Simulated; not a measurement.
LaC:
```cif
data_C4La4
_chemical_formula_sum 'La4 C4'
_space_group_name_H-M_alt 'Fm-3m'
_space_group_IT_number 225
_space_group_name_Hall '-F 4 2 3'
_cell_length_a 5.34962
_cell_length_b 5.34962
_cell_length_c 5.34962
_cell_angle_alpha 90.000
_cell_angle_beta 90.000
_cell_angle_gamma 90.000
loop_
_atom_site_label
_atom_site_type_symbol
_atom_site_symmetry_multiplicity
_atom_site_Wyckoff_symbol
_atom_site_fract_x
_atom_site_fract_y
_atom_site_fract_z
_atom_site_occupancy
La1 La 4 a 0.00000 0.00000 0.00000 1
C1 C 4 b 0.50000 0.50000 0.50000 1
```
(The calculation used a cell of 2 atoms; values per cell refer to that cell.)

Relaxed with PBEsol.

Decompose the optical modes at the zone centre into irreducible representations, and say which are infrared and Raman allowed.

Point group m-3m: Γ_opt = T1u. Infrared: T1u. Raman: none.

Assign frequencies (DFPT, PBEsol in a plane-wave PAW code).

T1u 160i cm⁻¹.

The start of the workflow was typed in or built on a structure type; neither database checked (COD, Materials Project) lists it. Whether it is the stable phase at ambient conditions was not checked. The cell was relaxed with PBEsol under the symmetry of its start. At this level the phase is dynamically unstable (imaginary phonons). Its formation energy is positive at this level, so the cell may be metastable or incomplete. As this level gives no gap, phonon frequencies hold no LO–TO term and depend on the k-mesh and smearing (Fermi–Dirac, 0.1 eV here). Scalar-relativistic: spin–orbit coupling is off unless named, which matters more the heavier the elements.

Potentials: the earlier of the program's two PAW sets. The files were generated under PBE; for other functionals the program regenerates the frozen cores, and for LDA and PBEsol the local potential too.
